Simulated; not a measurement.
## Relaxation of BeSbPt

The calculation used an electronic-structure code, DFT PBEsol, scalar-relativistic, plane waves, PAW. (420 eV cutoff, 12×12×14 k-mesh, Gaussian smearing of 0.10 eV, no spin polarisation)

What was changed in SrPPt: P → Sb, Sr → Be on all its sites, cell and atoms relaxed.

A cell with an odd number of electrons and no spin polarisation is a metal by construction and may be lower with spin. Spin–orbit coupling is left out, which can shift energies with elements as heavy as these.

Command:

```bash
dft run input.yaml --threads 1 --pin off --max-ram 1331MiB --backend cpu --events-out ev --progress --plain --runs-dir out
```

Input:

```yaml
crystal:
  lattice:
    - [4.5219498666, 0.0, 0.0]
    - [-2.2609749333, 3.9161234591, 0.0]
    - [0.0, 0.0, 2.8664879923]
  atoms:
    - { symbol: Be, position: [0.6666666667, 0.3333333333, 0.0] }
    - { symbol: Sb, position: [0.3333333333, 0.6666666667, 0.5] }
    - { symbol: Pt, position: [0.0, 0.0, 0.5] }
basis:
  ecutwfc: 420
kpoints:
  mp_grid: { grid: [12, 12, 14] }
hamiltonian:
  xc: pbesol
scf:
  occupations: { method: gaussian, width: 0.1 }
output:
  forces: true
  stress: true
  eigenvalues: true
relax:
  adjacent_minimum: "off"
  f_tol: 0.01
  max_steps: 60
  cell: { stress_tol: 0.1 }
```

F is the free energy. Steps run on the plane waves of an earlier cell, but the last one, and at times one on the way, on a freshly chosen basis, so a repeated geometry can differ a little in energy.

Steps:

| step | F − F(1) (eV) | largest force component (eV/Å) | V (Å³/atom) | P (GPa) |
| --- | --- | --- | --- | --- |
| 1 | 0.0000 | 0.000 | 16.920 | -0.13 |
| 2 | -0.0003 | 0.000 | 16.934 | -0.09 |
| 3 | -0.0008 | 0.000 | 16.907 | 0.05 |
| 4 | -0.0008 | 0.000 | 16.907 | 0.05 |

Relaxed structure:

```cif
data_structure
_symmetry_space_group_name_H-M 'P 1'
_symmetry_Int_Tables_number 1
_cell_length_a 4.5118
_cell_length_b 4.5118
_cell_length_c 2.8771
_cell_angle_alpha 90.000
_cell_angle_beta 90.000
_cell_angle_gamma 120.000
_cell_volume 50.72
loop_
_atom_site_label
_atom_site_type_symbol
_atom_site_fract_x
_atom_site_fract_y
_atom_site_fract_z
_atom_site_occupancy
Be1 Be 0.66667 0.33333 0.00000 1
Sb1 Sb 0.33333 0.66667 0.50000 1
Pt1 Pt 0.00000 0.00000 0.50000 1
```

Symmetry: P-6m2, No. 187, hexagonal system. The conventional cell has a = 4.512 Å, b = 4.512 Å, c = 2.877 Å, α = 90.00°, β = 90.00°, γ = 120.00°. Around Be (site symmetry -6m2) lie 2 Be at 2.88 Å and 6 Sb at 2.98 Å and 6 Pt at 2.98 Å. Sb (site symmetry -6m2) is surrounded by 3 Pt at 2.60 Å and 2 Sb at 2.88 Å and 6 Be at 2.98 Å. Pt (site symmetry -6m2) has 3 Sb at 2.60 Å and 2 Pt at 2.88 Å and 6 Be at 2.98 Å as nearest neighbours.

The run converged. The run took of the order of 90 core-seconds.